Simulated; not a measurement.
Relaxed-ion elastic tensor of CeO$_{2}$ (fluorite, space group No. 225) in GPa (Voigt order), plane-wave PAW LDA; density 7.43 g/cm³, 12.82 Å³ per atom.

```tsv
	1	2	3	4	5	6
1	377	121	121	0.0	0.0	0.0
2	121	377	121	0.0	0.0	0.0
3	121	121	377	0.0	0.0	0.0
4	0.0	0.0	0.0	67.9	0.0	0.0
5	0.0	0.0	0.0	0.0	67.9	0.0
6	0.0	0.0	0.0	0.0	0.0	67.9
```

### Question
Is the crystal mechanically stable?

### Answer
Yes: the smallest eigenvalue of C is 67.9 GPa.

### Question
Work out the Voigt, Reuss and Hill averages.

### Answer
K_V = 206, K_R = 206, K_H = 206; G_V = 92.1, G_R = 83.7, G_H = 87.9 GPa.

### Question
Give Young's modulus, Poisson's ratio, Pugh's ratio and the universal anisotropy index.

### Answer
E = 9KG/(3K + G) = 231 GPa; ν = 0.31; K/G = 2.35 (ductile by the Pugh limit of 1.75); A_U = 5G_V/G_R + K_V/K_R − 6 = 0.50.

### Question
Estimate the sound speeds and the Debye temperature.

### Answer
v_l = √((K + 4G/3)/ρ) = 6600 m/s, v_t = √(G/ρ) = 3440 m/s, mean 3850 m/s; Θ = (h/k)(3n/4πV)^(1/3) v_m = 490 K.

### Question
Give the Zener ratio and Young's modulus along [100], [110] and [111].

### Answer
A = 2C44/(C11 − C12) = 0.53; 1/E = S11 − 2(S11 − S12 − S44/2)Γ with Γ = 0, 1/4, 1/3 gives 319, 205, 184 GPa.

Space group Fm-3m (fluorite). The cell was relaxed with LDA under the symmetry of its start; phonons on a q-mesh show no instability. No spin polarisation was allowed. The 4f shell is in the valence. No Hubbard U is applied. Spin–orbit coupling is left out wherever it is not named.

Potentials: the later of the program's two PAW sets.
